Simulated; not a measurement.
LaSi2:
```yaml
crystal:
  lattice:
    - [-2.17089, 2.17089, 6.92633]
    - [2.17089, -2.17089, 6.92633]
    - [2.17089, 2.17089, -6.92633]
  atoms:
    - { symbol: La, position: [0.50000, 0.50000, 0.00000] }
    - { symbol: La, position: [0.25000, 0.75000, 0.50000] }
    - { symbol: Si, position: [0.83501, 0.33501, 0.50000] }
    - { symbol: Si, position: [0.08501, 0.08501, 0.00000] }
    - { symbol: Si, position: [0.91499, 0.91499, 0.00000] }
    - { symbol: Si, position: [0.66499, 0.16499, 0.50000] }
```

Relaxed with PBE in a plane-wave PAW code. Indices refer to the conventional cell of I4_1/amd, a = 4.3418 Å, b = 4.3418 Å, c = 13.8527 Å, α = 90.00°, β = 90.00°, γ = 90.00°.

Problem. Simulate the powder diffraction pattern (Cu Kα, λ = 1.54184 Å; lines above 1 %) up to 2θ = 90°.

Solution. Simulated powder pattern, Cu Kα, λ = 1.54184 Å (kinematic, ideal powder, no thermal factors, no anomalous dispersion; the 30 strongest lines at most, above 1 %, up to 2θ = 90°):

```json
[
 {"2θ (°)": "21.45", "d (Å)": "4.143", "I/Imax (%)": "34", "hkl": "(101)"},
 {"2θ (°)": "25.72", "d (Å)": "3.463", "I/Imax (%)": "17", "hkl": "(004)"},
 {"2θ (°)": "28.21", "d (Å)": "3.163", "I/Imax (%)": "48", "hkl": "(103)"},
 {"2θ (°)": "31.88", "d (Å)": "2.807", "I/Imax (%)": "100", "hkl": "(112)"},
 {"2θ (°)": "38.55", "d (Å)": "2.336", "I/Imax (%)": "39", "hkl": "(105)"},
 {"2θ (°)": "41.60", "d (Å)": "2.171", "I/Imax (%)": "33", "hkl": "(200)"},
 {"2θ (°)": "47.27", "d (Å)": "1.923", "I/Imax (%)": "9.2", "hkl": "(211)"},
 {"2θ (°)": "49.39", "d (Å)": "1.845", "I/Imax (%)": "6.7", "hkl": "(116)"},
 {"2θ (°)": "49.56", "d (Å)": "1.839", "I/Imax (%)": "12", "hkl": "(204)"},
 {"2θ (°)": "50.70", "d (Å)": "1.801", "I/Imax (%)": "17", "hkl": "(107)"},
 {"2θ (°)": "51.02", "d (Å)": "1.790", "I/Imax (%)": "18", "hkl": "(213)"},
 {"2θ (°)": "52.87", "d (Å)": "1.732", "I/Imax (%)": "2.7", "hkl": "(008)"},
 {"2θ (°)": "58.00", "d (Å)": "1.590", "I/Imax (%)": "23", "hkl": "(215)"},
 {"2θ (°)": "60.29", "d (Å)": "1.535", "I/Imax (%)": "11", "hkl": "(220)"},
 {"2θ (°)": "64.20", "d (Å)": "1.451", "I/Imax (%)": "4.1", "hkl": "(109)"},
 {"2θ (°)": "66.64", "d (Å)": "1.403", "I/Imax (%)": "4.8", "hkl": "(224)"},
 {"2θ (°)": "67.59", "d (Å)": "1.386", "I/Imax (%)": "14", "hkl": "(217)"},
 {"2θ (°)": "67.87", "d (Å)": "1.381", "I/Imax (%)": "3.9", "hkl": "(303)"},
 {"2θ (°)": "69.43", "d (Å)": "1.354", "I/Imax (%)": "4.8", "hkl": "(208)"},
 {"2θ (°)": "69.84", "d (Å)": "1.347", "I/Imax (%)": "20", "hkl": "(312)"},
 {"2θ (°)": "73.88", "d (Å)": "1.283", "I/Imax (%)": "5.7", "hkl": "(305)"},
 {"2θ (°)": "75.26", "d (Å)": "1.263", "I/Imax (%)": "8.9", "hkl": "(1 1 10)"},
 {"2θ (°)": "79.46", "d (Å)": "1.206", "I/Imax (%)": "4.6", "hkl": "(219)"},
 {"2θ (°)": "79.97", "d (Å)": "1.200", "I/Imax (%)": "2.0", "hkl": "(321)"},
 {"2θ (°)": "81.58", "d (Å)": "1.180", "I/Imax (%)": "3.2", "hkl": "(316)"},
 {"2θ (°)": "82.59", "d (Å)": "1.168", "I/Imax (%)": "4.1", "hkl": "(307)"},
 {"2θ (°)": "82.85", "d (Å)": "1.165", "I/Imax (%)": "4.6", "hkl": "(323)"},
 {"2θ (°)": "83.80", "d (Å)": "1.154", "I/Imax (%)": "2.2", "hkl": "(0 0 12)"},
 {"2θ (°)": "84.31", "d (Å)": "1.149", "I/Imax (%)": "2.9", "hkl": "(228)"},
 {"2θ (°)": "88.54", "d (Å)": "1.104", "I/Imax (%)": "7.4", "hkl": "(325)"}
]
```

The workflow started from a Materials Project entry (that database holds measured and hypothetical structures alike); the Crystallography Open Database files this formula in space group No. 141, but the cells were not matched. Its standing as an ambient phase is unchecked. The PBE relaxation kept the symmetry of its start; its stability against distortions is not shown here. Spin–orbit coupling is left out wherever it is not named.

Potentials: the later of the program's two PAW sets.
